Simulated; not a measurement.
Is this SnSe4 stable against decomposition?

Method: DFT PBE, scalar-relativistic, plane waves, PAW. Settings: cutoff 420 eV, Γ-centred meshes spaced at most about 0.3 Å⁻¹, and about 0.25 Å⁻¹ or finer for metals (2π included), Gaussian smearing. No spin polarisation.

Formation energies are uncorrected and refer to the elements' standard structures at the same level. The references include grey tin.

These are static total energies at zero pressure. Weakly bound directions are ill-defined at this level, which has no dispersion term (SnSe2 P-3m1). The reference form of Se is held partly by dispersion forces, which this level lacks.

The competitors are the elements and 3 reference phases of this chemical system (from databases or known types: Sn3Se, SnSe, SnSe2), relaxed at the same level; other known phases may be missing.

The candidate was reached from: Hg4Pt type (Im-3m).

```yaml
crystal:
  lattice:
    - [-3.25136, 3.25136, 3.25136]
    - [3.25136, -3.25136, 3.25136]
    - [3.25136, 3.25136, -3.25136]
  atoms:
    - { symbol: Sn, position: [0.00000, 0.00000, 0.00000] }
    - { symbol: Se, position: [0.00000, 0.00000, 0.50000] }
    - { symbol: Se, position: [0.50000, 0.00000, 0.00000] }
    - { symbol: Se, position: [0.00000, 0.50000, 0.00000] }
    - { symbol: Se, position: [0.50000, 0.50000, 0.50000] }
```

**Question.** Is it stable, and against what?

**Answer.** Not stable. Its formation energy is 0.395 eV/atom. The lowest competing mixture at this composition is this:

| phase | space group | source | share of atoms | ΔE_f (eV/atom) |
| --- | --- | --- | --- | --- |
| Se | - | element | 0.4000 | 0.000 |
| SnSe2 | P-3m1 (No. 164) | COD | 0.6000 | -0.342 |

The mixture lies at -0.205 eV/atom, and the candidate lies 0.60 eV/atom above it. The candidate matches no cell in the subsets of the Crystallography Open Database and the Materials Project at hand. A phase this far over the hull is unlikely to be made.
